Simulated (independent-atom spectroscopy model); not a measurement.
Er₃Ru₂: electron backscattering and penetration

Material: Er₃Ru₂, density 11.074 g/cm³ (from a cell in the Crystallography Open Database). Monte Carlo simulation with 6000 electron tracks, free-atom Dirac elastic cross sections and the Joy-Luo stopping power; no straggling, secondaries or channelling.

Beam tilt 70° from the normal.

```
beam (keV)  backscatter coefficient  mean exit energy / beam energy  depth holding 99 % of tracks (nm)  median deposition depth (nm)  radius holding 90 % of exits (nm)
         5                     0.64                            0.82                                 94                            21                                 51
        15                     0.67                            0.85                                490                           120                                270
        20                     0.67                            0.85                                760                           200                                410
```

Run: 0.84 s of CPU time on 1 thread of Intel(R) Xeon(R) Processor @ 2.60GHz (shared host), peak memory 0.87 GiB.
